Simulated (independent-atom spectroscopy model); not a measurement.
SmZnSi: electron backscattering and penetration

Material: SmZnSi, density 6.567 g/cm³ (from a DFT-relaxed cell). Monte Carlo simulation with 6000 electron tracks, free-atom Dirac elastic cross sections and the Joy-Luo stopping power; no straggling, secondaries or channelling.

Beam tilt 60° from the normal.

| beam (keV) | backscatter coefficient | mean exit energy / beam energy | depth holding 99 % of tracks (nm) | median deposition depth (nm) | radius holding 90 % of exits (nm) |
| --- | --- | --- | --- | --- | --- |
| 10 | 0.56 | 0.79 | 420 | 110 | 240 |
| 25 | 0.57 | 0.81 | 1800 | 500 | 1100 |
| 50 | 0.58 | 0.82 | 5700 | 1600 | 3300 |

Run: 2.2 s of CPU time on 1 thread of Intel(R) Xeon(R) Processor @ 2.60GHz (shared host), peak memory 0.87 GiB.
